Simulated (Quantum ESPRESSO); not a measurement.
Field gradients of Zn$_{2}$SeS from the PAW reconstruction of the field gradient on a scalar-relativistic PBE ground state (a modified build of Quantum ESPRESSO, JTH datasets), 20 Ha, k-mesh 6×6×4 through Γ:

```
Zn2SSe
1.0
    3.90929     0.00000     0.00000
    0.00000     3.90929     0.00000
    0.00000     0.00000     5.52212
Zn Se S
2 1 1
Direct
  0.50000   0.00000   0.76306
  0.00000   0.50000   0.23694
  0.00000   0.00000   0.50000
  0.50000   0.50000   0.00000
```
The cell comes from the Materials Project (a computed structure). It is Zn2SeS in P-4m2; whether this form has been observed was not checked. Stability against distortions was not tested.

Vzz is the sum of three terms, each taken along its main axis: the smooth valence density, the ions (nucleus and frozen core) with the augmentation charges of all other spheres, and the all-electron minus smooth density in the atom's own sphere. The split hangs on the datasets.  Cores are frozen. Against all-electron runs on small test molecules, this scheme's |Vzz| missed by +4 % on Zn, −3 % on S. Se had no test against all-electron runs.

```
site             smooth valence density  ions and other spheres  own sphere  Vzz (a.u.)
---------------  ----------------------  ----------------------  ----------  ----------
Zn (atoms 1, 2)                  -0.028                   0.029           ?           ?
Se (atom 3)                      -0.010                   0.018           ?           ?
S (atom 4)                        0.011                  -0.020           ?           ?
```

Task: What belongs in the gaps?

Result: 
- Zn (atoms 1, 2), own sphere: -0.035
- Zn (atoms 1, 2), Vzz (a.u.): -0.034
- Se (atom 3), own sphere: 0.323
- Se (atom 3), Vzz (a.u.): 0.331
- S (atom 4), own sphere: -0.140
- S (atom 4), Vzz (a.u.): -0.149
